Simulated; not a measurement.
AlN:
Space group P6₃mc (No. 186); a = b = 3.0945 Å, c = 15.0820 Å, α = β = 90.00°, γ = 120.00°

| atom | site | symmetry | x | y | z |
|---|---|---|---|---|---|
| Al | 2a | 3m. | 0.0000 | 0.0000 | 0.4996 |
| Al | 2b | 3m. | 0.3333 | 0.6667 | 0.3339 |
| Al | 2b | 3m. | 0.3333 | 0.6667 | 0.6667 |
| N | 2a | 3m. | 0.0000 | 0.0000 | 0.3745 |
| N | 2b | 3m. | 0.3333 | 0.6667 | 0.2080 |
| N | 2b | 3m. | 0.6667 | 0.3333 | 0.0409 |

Relaxed at zero pressure with DFT-r²SCAN with PAW potentials.

The volume is raised by 9 % and shape and atoms relax at that volume. What pressure results, and how do the axes share the change?

-15.3 GPa; a 2.9 %, b 2.9 %, c 3.0 %; the energy rises by 48 meV/atom.

The gap sampled on the k-mesh is 4.44 eV before. And after?

4.08 eV.

Give the new structure.


Space group P6₃mc (No. 186); a = 3.184 Å, b = 3.184 Å, c = 15.533 Å, α = 90.00°, β = 90.00°, γ = 120.00°

| atom | site | symmetry | x | y | z |
|---|---|---|---|---|---|
| Al | 2a | 3m. | 0.0000 | 0.0000 | 0.4996 |
| Al | 2b | 3m. | 0.3333 | 0.6667 | 0.3338 |
| Al | 2b | 3m. | 0.3333 | 0.6667 | 0.6667 |
| N | 2a | 3m. | 0.0000 | 0.0000 | 0.3746 |
| N | 2b | 3m. | 0.3333 | 0.6667 | 0.2081 |
| N | 2b | 3m. | 0.6667 | 0.3333 | 0.0409 |

The phase is kept; no other phase was compared at this pressure.

Space group P6_3mc. A made-up cell: these elements were put on the sites of a structure type. Its sites differ from those of the usual phase in this space group: another stacking or structure type. The cell was relaxed with r²SCAN under the symmetry of its start; phonons on a q-mesh show no instability.

Potentials: the later of the program's two PAW sets.
